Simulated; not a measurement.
Input:

Input:
```yaml
crystal:
  lattice:
    - [0.0, 2.0197939917, 2.0197939917]
    - [2.0197939917, 0.0, 2.0197939917]
    - [2.0197939917, 2.0197939917, 0.0]
  atoms:
    - { symbol: Al, position: [0.0, 0.0, 0.0] }
kpoints:
  mp_grid: { grid: [17, 17, 17] }
  band_path:
    path:
      - [[0.0, 0.0, 0.0], [0.5, 0.0, 0.5], [0.625, 0.25, 0.625]]  # Γ-X-U
      - [[0.375, 0.375, 0.75], [0.0, 0.0, 0.0], [0.5, 0.5, 0.5], [0.5, 0.25, 0.75], [0.5, 0.0, 0.5]]  # K-Γ-L-W-X
    npoints: 18
basis: { xc_grid: 2 }
hamiltonian:
  xc: pbe
  pseudopotentials: { paw: { folder: ./paw }, kind: paw }
scf:
  n_extra_bands: 8
  convergence: { dr2_threshold: 0.0000000001 }
  occupations: { method: gaussian, width: 0.1 }
checkpoint: { write: metal.run }
output:
  forces: true
  stress: true
  eigenvalues: true
  cutoff_correction: 700 eV
  dos:
    e_range: [-15.0, 12.0]
    de: 0.05
    nscf_kmesh: { grid: [26, 26, 26] }
    projected: { site_lists: { cell: [Al] } }
```

Output (shortened):

```
Pseudopotential: Al, paw, valence charge 3
Functional definition: PBE
Crystal: 1 atoms, lattice volume = 16.480 Å³
Basis set: ecut = 420 eV, 331 PW (Γ), exchange–correlation on 40×40×40 points (8 copies of the dense FFT grid, shifted against one another)
Bands: 10, of which v1, the nominal top of the filled ones, is band 2 counted from 1 (1 counted from 0)
Symmetry: 48 space group operations
Space group: Fm-3m (ITA 225), of the structure as read, at distance tolerance 2.5e-5 Å
k-points: 165 of 4913
SCF iter   1: F=—  HF=-537.540227 eV  |F-HF|=—  |Δ(HF+E_count)|=         —  Δρ=2.27e-2  dr2=8.97e-2  ethr=3.10e-3  ⟨swp⟩=4.4  Hψ=10977  notcnv=0  defer=33
preconditioner: auto → none
SCF iter   2: F=—  HF=-537.517727 eV  |F-HF|=—  |Δ(HF+E_count)|=   2.25e-2  Δρ=1.10e-2  dr2=2.11e-2  ethr=2.99e-3  ⟨swp⟩=1.6  Hψ=3216  notcnv=0  defer=413
SCF iter   3: F=—  HF=-537.506534 eV  |F-HF|=—  |Δ(HF+E_count)|=   1.12e-2  Δρ=2.32e-4  dr2=9.92e-6  ethr=7.05e-4  ⟨swp⟩=1.1  Hψ=1183  notcnv=0  defer=481
SCF iter   4: F=—  HF=-537.506520 eV  |F-HF|=—  |Δ(HF+E_count)|=   1.40e-5  Δρ=2.09e-5  dr2=6.79e-8  ethr=3.31e-7  ⟨swp⟩=2.1  Hψ=1398  notcnv=0  defer=481
SCF iter   5: F=—  HF=-537.506520 eV  |F-HF|=—  |Δ(HF+E_count)|=   1.13e-7  Δρ=1.57e-6  dr2=2.21e-10  ethr=2.26e-9  ⟨swp⟩=1.1  Hψ=1176  notcnv=0  defer=481
SCF iter   6: F=-537.506520 eV  HF=-537.506520 eV  |F-HF|=3.41e-13  |Δ(HF+E_count)|=  3.15e-11  Δρ=8.72e-8  dr2=5.16e-13  ethr=3.33e-12  ⟨swp⟩=8.1  Hψ=7291  notcnv=0
SCF 1 converged in 6 iterations: F = -537.506520 eV  dr2 = 5.16e-13
NSCF: frozen V_eff on 110 k-points
NSCF: frozen V_eff on 511 k-points
SCF converged after 6 iterations
Free energy (F): -537.506520 eV
Harris-Foulkes:  -537.506520 eV  (|F-HF|=3.41e-13)
Internal energy: -537.503950 eV  (E = F + TS)
E sigma→0 (E₀):  -537.505235 eV
Entropy (-TS):   -0.002570 eV (-2.570 meV/atom)
Estimated correction to a cutoff of 700 eV: -0.000286 eV
Fermi energy:    7.950212 eV
--- Per-component energies (eV) ---
  E_band       = 10.570459
  E_kinetic    = 22.514900
  E_local      = 10.530140  (includes V_loc(G=0)·N_el)
  E_nonlocal   = 9.988249
  E_hartree    = 0.101346
  E_xc         = -37.687843
  E_vxc        = -29.171362  (∫ρ·V_xc dr)
  E_paw        = -469.405677  (= ΣΔE_a)
  E_vpaw       = -3.494157  (= ΣTr[D̂ρ^β])
  E_aug_tail   = -0.000002  (compensation charges beyond the density's cutoff)
  E_ewald      = -73.545062
  E_smearing   = -0.002570  (= −TS)
  E_closure    = 0.000000  (closes the sum)
  Σ components = -537.506520   (vs F -537.506520, Δ=0.00e0)
  [band-id]    e_kinetic+e_local+e_nonlocal+2·e_hartree+e_vxc+e_vpaw+e_augmentation_tail = 10.570459   (vs E_band 10.570459, Δ=-2.52e-7)
--- Forces (eV/Å), atoms counted from 1 ---
  atom   1  Al     0.00000000     0.00000000     0.00000000
  max |Σ_I F_I| component: 0.0 eV/Å
--- Stress (GPa, compression-positive) ---
        0.000900       0.000000       0.000000
        0.000000       0.000900       0.000000
        0.000000       0.000000       0.000900
  P = ⅓ Tr σ = 0.0009 GPa (0.009 kbar)
--- Band table (eV; the first three rows and the last of 165) ---
  k-point 0: bands = ["-3.1851", "20.4763", "20.4763", "20.4763", "22.0803", "22.0803", "22.0803", "24.4601", "27.1597", "27.1597"]
  k-point 1: bands = ["-3.0910", "18.8807", "20.1598", "20.1598", "22.5413", "22.5413", "22.6502", "25.4156", "26.6508", "26.6508"]
  k-point 2: bands = ["-2.8093", "16.5392", "19.6408", "19.6408", "22.6835", "23.4521", "23.4521", "25.6124", "25.6124", "27.5358"]
  k-point 164: bands = ["6.3623", "7.3816", "8.4584", "9.3141", "23.0264", "23.7857", "24.5218", "26.7262", "34.4075", "39.0505"]
```

Cost: around 4 core-seconds (rough) on shared cores.

Symmetry was held in the PBE relaxation.

Potentials: the earlier of the program's two PAW sets.

The program is a plane-wave DFT code.
